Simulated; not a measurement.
hypothetical TaAs (CsCl type)

```
CELL_PARAMETERS angstrom
      3.21452     0.00000     0.00000
      0.00000     3.21452     0.00000
      0.00000     0.00000     3.21452
ATOMIC_POSITIONS crystal
  Ta 0.00000 0.00000 0.00000
  As 0.50000 0.50000 0.50000
```

The slice is a {100} plane (indices of the conventional cell) through the point (0.000, 0.000, 0.000) (fractional), spanned by u = [100] and v = [010] in vectors of this cell: u (3.21 Å) and v (3.21 Å, at 90° to u). It covers one period; positions are fractions (u, v).

Computed with PBE (plane waves to 420 eV, PAW, scalar-relativistic). k mesh 14×14×14. These are valence fields of a PAW run, semicore shells included where kept as valence: close to a nucleus they are smooth pseudo fields. Spin-orbit coupling is left out, though Ta is heavy. TaAs is run without spin polarisation. TaAs was placed on the CsCl prototype; in this space group it isn't among the measured cells at hand, so it is a hypothetical phase, unless it forms under other conditions. TaAs was relaxed with its symmetry unable to fall.

Three fields on this plane, each scaled to ten steps between its own extremes (0 low, 9 high; the total valence density on a logarithmic scale, the potential cut 8 eV below its top; x marks points blanked near nuclei; v = 0 in the bottom row):

Map A
```
|xxxxxxxxx96432223469xxxxxxxx|
|xxxxxxxxx85422222458xxxxxxxx|
|xxxxxxxxx75322222357xxxxxxxx|
|xxxxxxxx9642211122469xxxxxxx|
|xxxxxxxx7432111112347xxxxxxx|
|xxxxxxx753211111112357xxxxxx|
|xxxxxx75321100000112357xxxxx|
|xxxx975321100000001123579xxx|
|9987643211000000000112346789|
|6655432110000000000011234556|
|4443221100000000000001122344|
|3322211000000000000000112223|
|2222111000000000000000111222|
|2222111000000000000000111222|
|2222111000000000000000111222|
|3322211000000000000000112223|
|4443221100000000000001122344|
|6655432110000000000011234556|
|9987643211000000000112346789|
|xxxx975321100000001123579xxx|
|xxxxxx75321100000112357xxxxx|
|xxxxxxx753211111112357xxxxxx|
|xxxxxxxx7432111112347xxxxxxx|
|xxxxxxxx9642211122469xxxxxxx|
|xxxxxxxxx75322222357xxxxxxxx|
|xxxxxxxxx85422222458xxxxxxxx|
|xxxxxxxxx96432223469xxxxxxxx|
|xxxxxxxxx96432223469xxxxxxxx|
```

Map B
```
|xxxxxxxxx53479997435xxxxxxxx|
|xxxxxxxxx43468986434xxxxxxxx|
|xxxxxxxxx22468886422xxxxxxxx|
|xxxxxxxx3123577753213xxxxxxx|
|xxxxxxxx1013566653101xxxxxxx|
|xxxxxxx100134555431001xxxxxx|
|xxxxxx10001234443210001xxxxx|
|xxxx310001123333321100013xxx|
|5542100011222222222110001245|
|3332211112222222222211112233|
|4444333222211111112222333444|
|7766554332211111112233455667|
|9988765432211101112234567889|
|9998765432211000112234567899|
|9988765432211101112234567889|
|7766554332211111112233455667|
|4444333222211111112222333444|
|3332211112222222222211112233|
|5542100011222222222110001245|
|xxxx310001123333321100013xxx|
|xxxxxx10001234443210001xxxxx|
|xxxxxxx100134555431001xxxxxx|
|xxxxxxxx1013566653101xxxxxxx|
|xxxxxxxx3123577753213xxxxxxx|
|xxxxxxxxx22468886422xxxxxxxx|
|xxxxxxxxx43468986434xxxxxxxx|
|xxxxxxxxx53479997435xxxxxxxx|
|xxxxxxxxx53479997435xxxxxxxx|
```

Map C
```
|xxxxxxxxx00367776300xxxxxxxx|
|xxxxxxxxx00467876400xxxxxxxx|
|xxxxxxxxx01467876410xxxxxxxx|
|xxxxxxxx0025788875200xxxxxxx|
|xxxxxxxx0036788876300xxxxxxx|
|xxxxxxx002578999875200xxxxxx|
|xxxxxx00146789998764100xxxxx|
|xxxx000145789999987541000xxx|
|0000002457889999988754200000|
|0001235678899999998876532100|
|3344567788999999999887765443|
|6666778899999999999998877666|
|7777889999999999999999988777|
|7788889999999999999999988887|
|7777889999999999999999988777|
|6666778899999999999998877666|
|3344567788999999999887765443|
|0001235678899999998876532100|
|0000002457889999988754200000|
|xxxx000145789999987541000xxx|
|xxxxxx00146789998764100xxxxx|
|xxxxxxx002578999875200xxxxxx|
|xxxxxxxx0036788876300xxxxxxx|
|xxxxxxxx0025788875200xxxxxxx|
|xxxxxxxxx01467876410xxxxxxxx|
|xxxxxxxxx00467876400xxxxxxxx|
|xxxxxxxxx00367776300xxxxxxxx|
|xxxxxxxxx00367776300xxxxxxxx|
```

Problem. Assign the maps to these fields: electron localisation function (ELF); valence electron density; electrostatic potential energy of an electron, from the cell's mean.

Solution. A is the valence electron density; B is the electron localisation function (ELF); C is the electrostatic potential energy of an electron, from the cell's mean.
